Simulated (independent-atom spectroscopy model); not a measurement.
Model calculation of the refractive index n = 1 − δ + i β from Henke atomic scattering factors, independent atoms; the tables cover 30 eV to 30 keV.

The intended calculation: Ca₂Nb₂FeO₈, density 4.454 g/cm³, photon energy 1486.7 eV.

Q: This was typed. What does the program do?

```yaml
formula: Ca8NbFe2O2
density: 4.454   # g/cm3
photon_energy: 1486.7   # eV
```

A: It runs and returns δ = 3.892e-04, β = 6.201e-05. The atom counts were typed in reverse order, Ca₈NbFe₂O₂ for Ca₂Nb₂FeO₈. The sound input gives δ = 3.734e-04 and β = 5.783e-05.
